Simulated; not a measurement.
A starting guess for Be:

```xyz
2
Lattice="2.2900 0.0000 0.0000 -1.1450 1.9832 0.0000 0.0000 0.0000 3.5884" Properties=species:S:1:pos:R:3 pbc="T T T"
Be     0.0000     1.3221     2.6913
Be     1.1450     0.6611     0.8971
```

Question: What pressure does PBE+D3(BJ) in a plane-wave PAW code find here?

Answer: -10.5 GPa.

Question: Cell and atoms are relaxed under the start's symmetry. What changes?

Answer: The volume shrinks by 8.8 % and the energy changes by -25 meV/atom; space group P6_3/mmc. Structure at the end of this first relaxation, on a 16×16×9 k-mesh:
```xyz
2
Lattice="2.2173 0.0000 0.0000 -1.1086 1.9202 0.0000 0.0000 0.0000 3.4906" Properties=species:S:1:pos:R:3 pbc="T T T"
Be     0.0000     1.2801     2.6180
Be     1.1086     0.6401     0.8727
```

The cell was relaxed with PBE+D3(BJ) under the symmetry of its start. The pairwise dispersion correction was not fitted to metals.

Potentials: the earlier of the program's two PAW sets.
